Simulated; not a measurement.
In r²SCAN (plane waves, PAW), Li$_{3}$Sb in the cubic phase (Fm-3m; Li on 4b, Li on 8c, Sb on 4a) relaxes to a = 6.545 Å. Li on 4b has 6 nearest neighbours from 3.27 Å (octahedral); Li on 8c has 4 nearest neighbours from 2.83 Å (tetrahedral). Against the elements it lies at -0.73 eV/atom, with no fitted shifts.

The Kohn–Sham gap is 1.10 eV (indirect). The valence maximum lies on the K–Γ line, 83 % of the way from K and the conduction minimum at X (3 equivalent valleys). HSE06 on the same cell gives 1.19 eV. Gap from r²SCAN with spin–orbit coupling: 0.91 eV. The electron mass is 0.27, 0.27, 0.75 mₑ (principal values). The hole mass is 0.14, 0.36, 4.0 mₑ (principal values).

The bulk modulus is 337 kbar. Bader charges are Li +0.85 to +0.88, Sb -2.58 e.

The first step of the workflow began from a Materials Project structure, measured or hypothetical; the Crystallography Open Database files this formula in space group No. 225, but the cells were not matched. Whether it is the stable phase at ambient conditions was not checked. Symmetry was held in the r²SCAN relaxation; its stability against distortions is not shown here. The references are the lowest solids computed at this level, not always the standard phases. Scalar-relativistic: spin–orbit coupling is off unless named, which matters more the heavier the elements.

Potentials: the later of the program's two PAW sets.
